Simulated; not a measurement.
## Does relaxation matter for the field gradients of PbS with Br replacing S?

Start: a supercell of PbS (rock salt type, Fm-3m) built from an entry of the Crystallography Open Database (COD) (the entry's cell lengths or inner coordinates differ somewhat from later room-temperature determinations), with all atoms left at the host's positions.

Space group Fm-3m (No. 225); a = 17.7945 Å.

| site | Wyckoff | site symmetry | x | y | z |
| --- | --- | --- | --- | --- | --- |
| Pb1 | 32f | .3m | 0.3333 | 0.8333 | 0.8333 |
| Pb2 | 24e | 4m.m | 0.5000 | 0.0000 | 0.8333 |
| Pb6 | 48h | m.m2 | 0.8333 | 0.1667 | 0.0000 |
| Pb27 | 4a | m-3m | 0.0000 | 0.5000 | 0.5000 |
| Br | 4b | m-3m | 0.5000 | 0.0000 | 0.0000 |
| S29 | 48i | m.m2 | 0.6667 | 0.1667 | 0.0000 |
| S32 | 32f | .3m | 0.8333 | 0.1667 | 0.1667 |
| S42 | 24e | 4m.m | 0.0000 | 0.5000 | 0.3333 |

One atom of each set is listed; the run and its k-mesh use a cell of 54 atoms with edges of 12.58, 12.58, 12.58 Å.

Computed with an electronic-structure code: DFT, PBE, plane waves and PAW, scalar-relativistic, 420 eV cutoff, Γ-centred 2×2×2 k-points, Fermi–Dirac smearing 0.01 eV, cell charge +1.

The largest force at the start is 1.2 eV/Å. Relaxing the ions at fixed cell moves them by 0.178 Å at most (atom 5, Pb) and 0.062 Å rms.

```
site  moved (Å)             first shell before                   first shell after  V_zz before (10²¹ V/m²)  η before
 Pb1      0.011                  6 S at 2.97 Å                  6 S at 2.96–2.97 Å                   -0.038      0.00
 Pb2      0.178  5 S at 2.97 Å, 1 Br at 2.97 Å  5 S at 2.82–2.97 Å, 1 Br at 3.14 Å                    11.36      0.00
 Pb6      0.029                  6 S at 2.97 Å                  6 S at 2.95–2.99 Å                    -1.85      0.03
  Br      0.000                 6 Pb at 2.97 Å                      6 Pb at 3.14 Å                     0.00         –
 S29      0.008                 6 Pb at 2.97 Å                 6 Pb at 2.95–2.97 Å                    -0.58      0.73
 S32      0.006                 6 Pb at 2.97 Å                      6 Pb at 2.96 Å                    0.015      0.00
 S42      0.027                 6 Pb at 2.97 Å                 6 Pb at 2.82–2.99 Å                     1.18      0.00
```

(1) How do the gradients change?

Results:

(1) 

```csv
site,V_zz after,η after,change of V_zz
Pb1,0.15,0.00,+0.19
Pb2,1.35,0.00,-10.01
Pb6,-1.35,0.08,+0.50
Br,0.00,–,0.00
S29,1.06,0.11,–
S32,-0.19,0.00,-0.21
S42,1.68,0.00,+0.50
```

The largest change of V_zz along a kept axis is on Pb2, from 11.36 to 1.35. In per cent, |V_zz| changes by -88 to -27 on Pb, +43 on S (all sites that start above 0.5, bar those whose gradient vanishes or changes sign or whose main axis turns by over 40°). V_zz changes sign on Pb1 (same axis). On S29 the largest principal value lies along another axis in the second run, so the two V_zz can't be compared directly. Other sites without a gradient aren't listed.

The defect repeats with the cell of 54 atoms, so it feels its images: sites between two images don't show the values beside a lone defect, and zeros or small values of η there can come from the images' arrangement. A uniform background compensates the cell's charge. Spin–orbit coupling is left out, which by the program's warning shifts gradients at and beside heavy atoms such as Pb by some per cent, and by up to a factor of two.
Before: With a gap of 0.3 eV on this mesh, small gradients can still move by 0.1 × 10²¹ V/m² or more as the k-mesh gets denser. The neighbours have not yet relaxed around the defect (largest force 1.2 eV/Å), so a real crystal will differ.
After: The relaxation keeps the site symmetry m-3m of the start, so the impurity can't leave its site; a start off the site could end lower. With a gap of 0.4 eV on this mesh, small gradients can still move by 0.1 × 10²¹ V/m² or more as the k-mesh gets denser.

Cost: of two timed runs behind this (inputs of 54 atoms), the shorter took 59 s of wall time and the longer 2.4 min, on 4 threads of Arm Neoverse V1. Launch command: `dft run input.yaml --threads 4 --pin off --max-ram 8192MiB --backend cpu --events-out ev --progress --plain --runs-dir out`. The machines were shared, so the times are rough. The program was a development build.
